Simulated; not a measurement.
Task: Each is relaxed and computed with PBEsol in a plane-wave PAW code. Which alone has an imaginary phonon mode on a q-mesh?
A. MgAl2O4, spinel
B. BeO, wurtzite
C. TiPbO3, cubic perovskite
D. GeO2, rutile

Result: C, TiPbO3, cubic perovskite. TiPbO3: gap 1.58 eV, lowest mode -157 cm⁻¹; GeO2: gap 1.56 eV (direct), lowest mode 0 cm⁻¹; BeO: gap 7.51 eV (direct), lowest mode 0 cm⁻¹; MgAl2O4: gap 5.21 eV, lowest mode 0 cm⁻¹. Not the usual ambient phase: TiPbO3, cubic perovskite. Unstable at this level: TiPbO3, cubic perovskite. All cells were relaxed under the symmetry of their starts (and spin orders); stability against distortions was not tested throughout. Named crystals with no word on spin ran without spin polarisation. Scalar-relativistic: spin–orbit coupling is off unless named, which matters more the heavier the elements.

Potentials: the earlier of the program's two PAW sets. The files were generated under PBE; for other functionals the program regenerates the frozen cores, and for LDA and PBEsol the local potential too.
